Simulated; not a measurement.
Input:

Input:
```yaml
crystal:
  lattice:
    - [3.2361398051, 0.0, 0.0]
    - [-1.6180699025, 2.8025792814, 0.0]
    - [0.0, 0.0, 42.0]
  periodic: [true, true, false]
  atoms:
    - { symbol: O, position: [0.0, 0.0, 0.5919527] }
    - { symbol: Al, position: [0.3333333333, 0.6666666667, 0.4213302] }
    - { symbol: O, position: [0.3333333333, 0.6666666667, 0.4641277] }
    - { symbol: Zn, position: [0.6666666667, 0.3333333333, 0.5681036] }
    - { symbol: O, position: [0.6666666667, 0.3333333333, 0.5215749] }
    - { symbol: In, position: [0.0, 0.0, 0.4928586] }
    - { symbol: O, position: [0.0, 0.0, 0.4080473] }
kpoints:
  mp_grid: { grid: [12, 12, 1] }
basis: { xc_grid: 2 }
hamiltonian:
  xc: pbe
  pseudopotentials: { kind: paw }
scf:
  occupations: { method: gaussian, width: 0.05 }
relax:
  f_tol: 0.02
  max_steps: 150
  cell: {}
output:
  eigenvalues: true
```

Output (shortened):

```
Pseudopotential: O, paw, valence charge 6
Pseudopotential: Al, paw, valence charge 3
Pseudopotential: Zn, paw, valence charge 12
Pseudopotential: In, paw, valence charge 13
Functional definition: PBE
Crystal: 7 atoms, lattice volume = 380.921 Å³
Basis set: ecut = 420 eV, 7569 PW (Γ), exchange–correlation on 48×48×576 points (8 copies of the dense FFT grid, shifted against one another)
Bands: 33, of which v1, the nominal top of the filled ones, is band 26 counted from 1 (25 counted from 0)
Symmetry: 6 space group operations
Space group: P3m1 (ITA 156), of the structure as read, at distance tolerance 7.2e-5 Å
k-points: 19 of 144 (time reversal used)
SCF 1 converged in 12 iterations: F = -11725.165801 eV  dr2 = 8.92e-8
relax step   1: F+E_penalty+E_count = -11725.16580065 eV  Δ(F+E_penalty+E_count) = +0.000e0 eV  max|allowed force component| = 3.796e0 eV/Å  Δτ_max = 0.0000 Å  P = -5.875 N/m  Ω = 380.921 Å³  fix = [c, alpha, beta]  reactions: c  0.000 N/m  (12 SCF iters, dr2 …
Crystal: 7 atoms, lattice volume = 383.002 Å³
Basis set: ecut = 420 eV, 7617 PW (Γ), exchange–correlation on 48×48×576 points (8 copies of the dense FFT grid, shifted against one another)
SCF 2 converged in 13 iterations: F = -11726.009785 eV  dr2 = 2.60e-10
relax step   2: F+E_penalty+E_count = -11726.00978506 eV  Δ(F+E_penalty+E_count) = -8.440e-1 eV  max|allowed force component| = 2.924e0 eV/Å  Δτ_max = 0.1946 Å  P = -5.483 N/m  Ω = 383.002 Å³  energy of the carried Pulay correction = -1.924e-3 eV  fix = [c, …
Crystal: 7 atoms, lattice volume = 378.909 Å³
Basis set: ecut = 420 eV, 7545 PW (Γ), exchange–correlation on 48×48×576 points (8 copies of the dense FFT grid, shifted against one another)
SCF 3 converged in 12 iterations: F = -11726.692087 eV  dr2 = 2.49e-8
relax step   3: F+E_penalty+E_count = -11726.69208732 eV  Δ(F+E_penalty+E_count) = -6.823e-1 eV  max|allowed force component| = 8.495e-1 eV/Å  Δτ_max = 0.1951 Å  P = -0.233 N/m  Ω = 378.909 Å³  energy of the carried Pulay correction = +1.869e-3 eV  fix = [c, …
Crystal: 7 atoms, lattice volume = 379.095 Å³
SCF 4 converged in 9 iterations: F = -11726.783321 eV  dr2 = 2.37e-7
relax step   4: F+E_penalty+E_count = -11726.78332150 eV  Δ(F+E_penalty+E_count) = -9.123e-2 eV  max|allowed force component| = 5.957e-1 eV/Å  Δτ_max = 0.1843 Å  P = +2.014 N/m  Ω = 379.095 Å³  energy of the carried Pulay correction = +1.696e-3 eV  fix = [c, …
Crystal: 7 atoms, lattice volume = 383.121 Å³
Basis set: ecut = 420 eV, 7629 PW (Γ), exchange–correlation on 48×48×576 points (8 copies of the dense FFT grid, shifted against one another)
SCF 5 converged in 10 iterations: F = -11726.803978 eV  dr2 = 1.24e-8
relax step   5: F+E_penalty+E_count = -11726.80397847 eV  Δ(F+E_penalty+E_count) = -2.066e-2 eV  max|allowed force component| = 1.086e-1 eV/Å  Δτ_max = 0.0496 Å  P = -0.150 N/m  Ω = 383.121 Å³  energy of the carried Pulay correction = -2.034e-3 eV  fix = [c, …
Crystal: 7 atoms, lattice volume = 382.985 Å³
the last iteration of the SCF fills more bands at one k-point than at another …
SCF 6 converged in 7 iterations: F = -11726.805286 eV  dr2 = 3.47e-7
relax step   6: F+E_penalty+E_count = -11726.80528586 eV  Δ(F+E_penalty+E_count) = -1.307e-3 eV  max|allowed force component| = 1.411e-1 eV/Å  Δτ_max = 0.0236 Å  P = +0.224 N/m  Ω = 382.985 Å³  energy of the carried Pulay correction = -1.907e-3 eV  fix = [c, …
Crystal: 7 atoms, lattice volume = 382.604 Å³
SCF 7 converged in 7 iterations: F = -11726.807920 eV  dr2 = 1.71e-7
relax step   7: F+E_penalty+E_count = -11726.80792011 eV  Δ(F+E_penalty+E_count) = -2.634e-3 eV  max|allowed force component| = 6.280e-2 eV/Å  Δτ_max = 0.0283 Å  P = -0.123 N/m  Ω = 382.604 Å³  energy of the carried Pulay correction = -1.556e-3 eV  fix = [c, …
Crystal: 7 atoms, lattice volume = 381.908 Å³
the last iteration of the SCF fills more bands at one k-point than at another …
SCF 8 converged in 7 iterations: F = -11726.808781 eV  dr2 = 4.69e-8
relax step   8: F+E_penalty+E_count = -11726.80878071 eV  Δ(F+E_penalty+E_count) = -8.606e-4 eV  max|allowed force component| = 3.127e-2 eV/Å  Δτ_max = 0.0150 Å  P = +0.166 N/m  Ω = 381.908 Å³  energy of the carried Pulay correction = -9.135e-4 eV  fix = [c, …
Crystal: 7 atoms, lattice volume = 382.271 Å³
Basis set: ecut = 420 eV, 7593 PW (Γ), exchange–correlation on 48×48×576 points (8 copies of the dense FFT grid, shifted against one another)
the last iteration of the SCF fills more bands at one k-point than at another …
SCF 9 converged in 6 iterations: F = -11726.808539 eV  dr2 = 2.61e-8
relax step   9: F+E_penalty+E_count = -11726.80853931 eV  Δ(F+E_penalty+E_count) = +2.414e-4 eV  max|allowed force component| = 1.520e-2 eV/Å  Δτ_max = 0.0027 Å  P = -0.040 N/m  Ω = 382.271 Å³  energy of the carried Pulay correction = -1.249e-3 eV  fix = [c, …
Crystal: 7 atoms, lattice volume = 382.271 Å³
the last iteration of the SCF fills more bands at one k-point than at another …
SCF 10 converged in 9 iterations: F = -11726.809620 eV  dr2 = 4.93e-13
relax step  10: F+E_penalty+E_count = -11726.80962011 eV  Δ(F+E_penalty+E_count) = -1.081e-3 eV  max|allowed force component| = 1.520e-2 eV/Å  Δτ_max = 0.0000 Å  P = -0.032 N/m  Ω = 382.271 Å³  fix = [c, alpha, beta]  reactions: c  0.000 N/m  stress off …
SCF converged after 9 iterations
an eigenvalue changed by more than its tolerance at an iteration that met the thresholds in force, so the SCF went on 1 time …
Free energy (F): -11726.809620 eV
Harris-Foulkes:  -11726.809620 eV  (|F-HF|=1.38e-9)
Internal energy: -11726.808722 eV  (E = F + TS)
E sigma→0 (E₀):  -11726.809171 eV
Entropy (-TS):   -0.000899 eV (-0.128 meV/atom)
Fermi energy:    -4.376765 eV
--- Per-component energies (eV) ---
  E_band       = -681.542434
  E_kinetic    = 1100.439042
  E_local      = -209260.740105  (includes V_loc(G=0)·N_el)
  E_nonlocal   = 1189.969440
  E_hartree    = 103850.760329
  E_xc         = -685.141745
  E_vxc        = -554.313197  (∫ρ·V_xc dr)
  E_paw        = -7090.174324  (= ΣΔE_a)
  E_vpaw       = -858.427925  (= ΣTr[D̂ρ^β])
  E_aug_tail   = 0.009545  (compensation charges beyond the density's cutoff)
  E_ewald      = 99168.069095
  E_smearing   = -0.000899  (= −TS)
  E_closure    =  0.000000  (closes the sum)
  Σ components = -11726.809620   (vs F -11726.809620, Δ=0.00e0)
--- Forces (eV/Å), atoms counted from 1 ---
  atom   1  O      0.00000000     0.00000000    -0.00305191
  atom   2  Al     0.00000000     0.00000000     0.01519401
  atom   3  O      0.00000000     0.00000000    -0.01273796
  atom   4  Zn     0.00000000     0.00000000     0.00109931
  atom   5  O      0.00000000     0.00000000     0.00143300
  atom   6  In     0.00000000     0.00000000    -0.00336601
  atom   7  O      0.00000000     0.00000000     0.00141256
  max |Σ_I F_I| component: 1.70e-5 eV/Å
--- 2D stress c σ (N/m, compression-positive) ---
       -0.031503       0.000000       0.000000
        0.000000      -0.031503       0.000000
        0.000000       0.000000       0.000000
  P = ½ c Tr σ = -0.0315 N/m
--- Band table (eV; the first three rows and the last of 19) ---
  k-point 0: bands = ["-25.6986", "-24.2837", "-23.2992", "-21.8562", "-19.0937", "-19.0937", "-18.8271", "-18.6409", "-18.6409", "-12.0281", "-10.5546", "-10.5546", "-10.5282", "-10.5282", "-10.1485", "-9.1682", "-8.9944", "-8.9944", "-8.2368", "-7.9376", …
  k-point 1: bands = ["-25.6609", "-24.2441", "-23.3190", "-21.8242", "-19.0733", "-19.0657", "-18.8046", "-18.6447", "-18.6194", "-12.0085", "-10.7827", "-10.5946", "-10.5423", "-10.4808", "-10.1847", "-9.1515", "-9.0669", "-8.9977", "-8.2916", "-8.0016", …
  k-point 2: bands = ["-25.5555", "-24.1376", "-23.3690", "-21.7353", "-19.0141", "-18.9926", "-18.7849", "-18.6500", "-18.5164", "-12.0591", "-11.1733", "-10.7010", "-10.5661", "-10.3525", "-10.3443", "-9.2337", "-9.1274", "-9.0069", "-8.6002", "-8.1228", …
  k-point 18: bands = ["-24.9952", "-23.7961", "-23.4212", "-21.2884", "-18.7819", "-18.7743", "-18.6290", "-18.6188", "-17.7335", "-12.8161", "-12.4754", "-11.4184", "-10.6089", "-10.0064", "-9.9677", "-9.6280", "-9.4546", "-9.3703", "-9.0946", "-8.6388", …
  ° read free of the cell's end (the report's vacuum.weakly_bound_levels)
--- Relaxed structure (9 steps of the walk, 9 accepted, 1 SCFs on fresh bases) ---
  F+E_penalty+E_count = -11726.80962011 eV   max|allowed force component| = 1.520e-2 eV/Å   (the final SCF, on the basis selected at the relaxed cell)
  cell:  # Å, volume = 382.2713 Å³
    - [3.2418719870060633, -2.8918729527135323e-11, 1.123698166039863e-81]
    - [-1.6209359934779874, 2.807543496578846, -1.772978857287179e-82]
    - [1.4583833151950412e-80, 5.762959282906031e-81, 42.0]
  atoms:
    - { symbol: O, position: [-1.7263192994960348e-17, -5.754397665046047e-18, 0.5799718155130544] }
    - { symbol: Al, position: [0.3333333333333333, 0.6666666666666666, 0.42230962239561687] }
    - { symbol: O, position: [0.3333333333333333, 0.6666666666666666, 0.4636688103172826] }
    - { symbol: Zn, position: [0.6666666666666665, 0.33333333333333326, 0.5764103630966545] }
    - { symbol: O, position: [0.6666666666666665, 0.33333333333333326, 0.5184082113930476] }
    - { symbol: In, position: [5.111375592159347e-18, 1.7037918640706633e-18, 0.4964059623307653] }
    - { symbol: O, position: [3.995478468588664e-18, 1.3318261562099375e-18, 0.4108202149535786] }
```

Cost: about 8 core-minutes (a rough figure) on shared cores.

The layer was typed in or built on a layer type; whether it exists free-standing was not checked. Symmetry was held in the PBE relaxation; its stability against distortions is not shown here. Scalar-relativistic: spin–orbit coupling is off unless named, which matters more the heavier the elements.

Potentials: the later of the program's two PAW sets.

The program is a plane-wave DFT code.
